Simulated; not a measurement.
A run. Input:

Input:
```yaml
crystal:
  lattice:
    - [-2.7155, 2.7155, 5.431]
    - [2.7155, -2.7155, 5.431]
    - [2.7155, 2.7155, -5.431]
  atoms:
    - { symbol: B, position: [0.0, 0.0, 0.0] }
    - { symbol: Si, position: [0.375, 0.375, 0.5] }
    - { symbol: Si, position: [0.75, 0.25, 0.5] }
    - { symbol: Si, position: [0.125, 0.625, 0.0] }
    - { symbol: Si, position: [0.25, 0.75, 0.5] }
    - { symbol: Si, position: [0.625, 0.125, 0.0] }
    - { symbol: As, position: [0.5, 0.5, 0.0] }
    - { symbol: Si, position: [0.875, 0.875, 0.5] }
kpoints:
  mp_grid: { grid: [6, 6, 6] }
basis: { xc_grid: 2 }
hamiltonian:
  xc: pbe
  pseudopotentials: { paw: { folder: ./paw }, kind: paw }
scf:
  occupations: { method: gaussian, width: 0.05 }
relax:
  f_tol: 0.02
  max_steps: 150
  cell: {}
output: { eigenvalues: true }
```

Output (shortened):

```
Pseudopotential: B, paw, valence charge 3
Pseudopotential: Si, paw, valence charge 4
Pseudopotential: As, paw, valence charge 15
Functional definition: PBE
Crystal: 8 atoms, lattice volume = 160.191 Å³
Basis set: ecut = 420 eV, 3083 PW (Γ), exchange–correlation on 90×90×90 points (8 copies of the dense FFT grid, shifted against one another)
Bands: 29, of which v1, the nominal top of the filled ones, is band 21 counted from 1 (20 counted from 0)
Symmetry: 8 space group operations
Space group: I-42m (ITA 121), of the structure as read, at distance tolerance 5.4e-5 Å
k-points: 30 of 216 (time reversal used)
SCF 1 converged in 9 iterations: F = -8825.331998 eV  dr2 = 2.94e-9
relax step   1: F+E_penalty+E_count = -8825.33199774 eV  Δ(F+E_penalty+E_count) = +0.000e0 eV  max|allowed force component| = 1.556e0 eV/Å  Δτ_max = 0.0000 Å  P = -3.716 GPa  Ω = 160.191 Å³  (9 SCF iters, dr2 threshold 1.00e-7 eV, accepted)
Crystal: 8 atoms, lattice volume = 150.591 Å³
Basis set: ecut = 420 eV, 2913 PW (Γ), exchange–correlation on 90×90×90 points (8 copies of the dense FFT grid, shifted against one another)
SCF 2 converged in 7 iterations: F = -8826.760793 eV  dr2 = 1.47e-7
relax step   2: F+E_penalty+E_count = -8826.76079300 eV  Δ(F+E_penalty+E_count) = -1.429e0 eV  max|allowed force component| = 5.987e-1 eV/Å  Δτ_max = 0.1955 Å  P = -1.441 GPa  Ω = 150.591 Å³  energy of the carried Pulay correction = +8.612e-4 eV  (7 SCF …
Crystal: 8 atoms, lattice volume = 146.574 Å³
Basis set: ecut = 420 eV, 2897 PW (Γ), exchange–correlation on 90×90×90 points (8 copies of the dense FFT grid, shifted against one another)
SCF 3 converged in 6 iterations: F = -8826.881950 eV  dr2 = 6.86e-7
relax step   3: F+E_penalty+E_count = -8826.88194970 eV  Δ(F+E_penalty+E_count) = -1.212e-1 eV  max|allowed force component| = 2.396e-1 eV/Å  Δτ_max = 0.1063 Å  P = +0.741 GPa  Ω = 146.574 Å³  energy of the carried Pulay correction = +1.238e-3 eV  (6 SCF …
Crystal: 8 atoms, lattice volume = 148.260 Å³
SCF 4 converged in 7 iterations: F = -8826.903086 eV  dr2 = 2.72e-8
relax step   4: F+E_penalty+E_count = -8826.90308574 eV  Δ(F+E_penalty+E_count) = -2.114e-2 eV  max|allowed force component| = 1.172e-1 eV/Å  Δτ_max = 0.0309 Å  P = -0.266 GPa  Ω = 148.260 Å³  energy of the carried Pulay correction = +1.078e-3 eV  (7 SCF …
Crystal: 8 atoms, lattice volume = 147.805 Å³
SCF 5 converged in 4 iterations: F = -8826.905037 eV  dr2 = 2.49e-7
relax step   5: F+E_penalty+E_count = -8826.90503662 eV  Δ(F+E_penalty+E_count) = -1.951e-3 eV  max|allowed force component| = 3.007e-3 eV/Å  Δτ_max = 0.0066 Å  P = -0.014 GPa  Ω = 147.805 Å³  energy of the carried Pulay correction = +1.121e-3 eV  (4 SCF …
Crystal: 8 atoms, lattice volume = 147.752 Å³
SCF 6 converged in 4 iterations: F = -8826.905079 eV  dr2 = 7.89e-9
relax step   6: F+E_penalty+E_count = -8826.90507854 eV  Δ(F+E_penalty+E_count) = -4.192e-5 eV  max|allowed force component| = 2.337e-3 eV/Å  Δτ_max = 0.0003 Å  P = +0.020 GPa  Ω = 147.752 Å³  energy of the carried Pulay correction = +1.126e-3 eV  (4 SCF …
Crystal: 8 atoms, lattice volume = 147.752 Å³
SCF 7 converged in 5 iterations: F = -8826.904085 eV  dr2 = 4.85e-11
relax step   7: F+E_penalty+E_count = -8826.90408531 eV  Δ(F+E_penalty+E_count) = +9.932e-4 eV  max|allowed force component| = 2.386e-3 eV/Å  Δτ_max = 0.0000 Å  P = +0.017 GPa  Ω = 147.752 Å³  stress off target by 3.65e-2 GPa  SCF on the basis re-selected at …
SCF converged after 5 iterations
Stability not checked: this state was not tested for a lower state beside it, because too few of the mixer's solves of this state at the end of the SCF gave a …
Free energy (F): -8826.904085 eV
Harris-Foulkes:  -8826.904085 eV  (|F-HF|=3.82e-11)
Internal energy: -8826.903810 eV  (E = F + TS)
E sigma→0 (E₀):  -8826.903947 eV
Entropy (-TS):   -0.000276 eV (-0.034 meV/atom)
Fermi energy:    7.102810 eV
--- Per-component energies (eV) ---
  E_band       = -234.310153
  E_kinetic    = 388.946293
  E_local      = -2809.777231  (includes V_loc(G=0)·N_el)
  E_nonlocal   = -248.670228
  E_hartree    = 1479.022816
  E_xc         = -441.195892
  E_vxc        = -397.879290  (∫ρ·V_xc dr)
  E_paw        = -5161.179777  (= ΣΔE_a)
  E_vpaw       = -124.975558  (= ΣTr[D̂ρ^β])
  E_aug_tail   = 0.000223  (compensation charges beyond the density's cutoff)
  E_ewald      = -2034.050014
  E_smearing   = -0.000276  (= −TS)
  E_closure    =  0.000000  (closes the sum)
  Σ components = -8826.904085   (vs F -8826.904085, Δ=0.00e0)
--- Forces (eV/Å), atoms counted from 1 ---
  atom   1  B      0.00000000     0.00000000     0.00000000
  atom   2  Si    -0.00027491    -0.00027491    -0.00238553
  atom   3  Si     0.00000000     0.00000000     0.00000000
  atom   4  Si     0.00027491    -0.00027491     0.00238553
  atom   5  Si     0.00000000     0.00000000     0.00000000
  atom   6  Si    -0.00027491     0.00027491     0.00238553
  atom   7  As     0.00000000     0.00000000     0.00000000
  atom   8  Si     0.00027491     0.00027491    -0.00238553
  max |Σ_I F_I| component: 6.25e-17 eV/Å
--- Stress (GPa, compression-positive) ---
        0.006499       0.000000       0.000000
        0.000000       0.006499       0.000000
        0.000000       0.000000       0.036524
  P = ⅓ Tr σ = 0.0165 GPa (0.165 kbar)
--- Band table (eV; the first three rows and the last of 30) ---
  k-point 0: bands = ["-28.8099", "-28.8027", "-28.8027", "-28.7997", "-28.7960", "-5.9249", "-2.8533", "-0.9071", "-0.6502", "-0.6502", "-0.6422", "-0.4610", "2.7826", "2.8907", "2.8907", "3.0737", "3.9443", "3.9443", "6.8510", "7.1024", "7.1024", "7.2232", …
  k-point 1: bands = ["-28.8099", "-28.8027", "-28.8027", "-28.7997", "-28.7960", "-5.7215", "-3.1289", "-1.6135", "-1.1126", "-0.8128", "0.0313", "0.0896", "2.4747", "2.9134", "3.0085", "4.0359", "4.0791", "4.1893", "5.4554", "6.0613", "6.9892", "7.7140", …
  k-point 2: bands = ["-28.8099", "-28.8027", "-28.8027", "-28.7997", "-28.7960", "-5.2294", "-3.4231", "-2.3465", "-1.8703", "-0.5183", "-0.1163", "0.3670", "2.2524", "3.2775", "3.9119", "4.4650", "4.6354", "4.7224", "5.2017", "5.3287", "6.5594", "8.2953", …
  k-point 29: bands = ["-28.8099", "-28.8027", "-28.8027", "-28.7997", "-28.7960", "-5.3960", "-3.9846", "-2.1349", "-0.8684", "-0.8684", "-0.6815", "3.2368", "3.4532", "3.8500", "3.9685", "3.9685", "4.2480", "4.6485", "4.6485", "5.4569", "5.4569", "7.0197", …
--- Relaxed structure (6 steps of the walk, 6 accepted, 1 SCFs on fresh bases) ---
  F+E_penalty+E_count = -8826.90408531 eV   max|allowed force component| = 2.386e-3 eV/Å   (the final SCF, on the basis selected at the relaxed cell)
  cell:  # Å, volume = 147.7522 Å³
    - [-2.645222903019642, 2.645222903019642, 5.27897403195286]
    - [2.645222903019642, -2.645222903019642, 5.27897403195286]
    - [2.645222903019642, 2.645222903019642, -5.27897403195286]
  atoms:
    - { symbol: B, position: [5.988964311280636e-19, 3.593378586768333e-19, 1.1977928622561222e-18] }
    - { symbol: Si, position: [0.33489124616467275, 0.33489124616467275, 0.43381111055856664] }
    - { symbol: Si, position: [0.7499999999999999, 0.25, 0.49999999999999994] }
    - { symbol: Si, position: [0.09891986439389377, 0.6651087538353271, 0.0] }
    - { symbol: Si, position: [0.25, 0.7499999999999999, 0.49999999999999994] }
    - { symbol: Si, position: [0.6651087538353271, 0.09891986439389377, 0.0] }
    - { symbol: As, position: [0.49999999999999994, 0.49999999999999994, 1.1977928622561272e-18] }
    - { symbol: Si, position: [0.9010801356061061, 0.9010801356061061, 0.5661888894414333] }
```

Cost: about 70 core-seconds (a rough figure) on shared cores.

The start of the workflow was typed in or built on a structure type; neither database checked (COD, Materials Project) lists it. Whether it is the stable phase at ambient conditions was not checked. Symmetry was held in the PBE relaxation; whether a distortion lowers the energy is not shown. Scalar-relativistic: spin–orbit coupling is off unless named, which matters more the heavier the elements.

Potentials: the earlier of the program's two PAW sets.

The program is a plane-wave DFT code.
